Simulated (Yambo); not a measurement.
Yambo run on a free-standing WS2 monolayer (symmetry P-6m2, slab cell 16.1 Å high). The wavefunctions are norm-conserving PBE (Quantum ESPRESSO, 74 Ry, without SOC) ones on a 6×6×1 mesh (13 occupied bands); a = b = 3.159 Å, c = 16.100 Å, α = β = 90.00°, γ = 120.00°.

Yambo input:

```
rim_cut
gw0
dyson
el_el_corr
HF_and_locXC
ppa
em1d
rim_w
RandQpts= 1000000
RandGvec= 2 Ry
CUTGeo= "slab z"
EXXRLvcs= 74 Ry
VXCRLvcs= 296 Ry
Chimod= "HARTREE"
% BndsRnXp
 2 | 95 |
%
NGsBlkXp= 6 Ry
% LongDrXp
 1.0 | 1.0 | 0.0 |
%
RandGvecW= 1000 mRy
PPAPntXp= 27.2114 eV
% GbndRnge
 1 | 95 |
%
GTermKind= "none"
DysSolver= "n"
ExtendOut
% QPkrange
 7 | 7 | 13 | 14 |
%
```

k points by index: 7 = K.

Table of the .qp output:

```
#    K-point    Band    Eo [eV]    E [eV]    E-Eo [eV]    Vxc [eV]    Vnlxc [eV]    Sc|Eo [eV]    Sc|E [eV]    dSc/dw|Eo [eV]    Re(Z)    Im(Z)
#
    7    13    0.000000    0.218559    0.218559    -15.20831    -15.66058    0.741722    0.670831    -8.832055    0.754950    -0.002896
    7    14    1.921812    3.112075    1.190262    -16.36274    -12.01755    -2.766897    -3.154928    -8.868788    0.754180    -0.002985
```
(The two width columns are left out.) Convergence of these settings isn't established.

Geometry relaxed with PBE+D3(BJ).
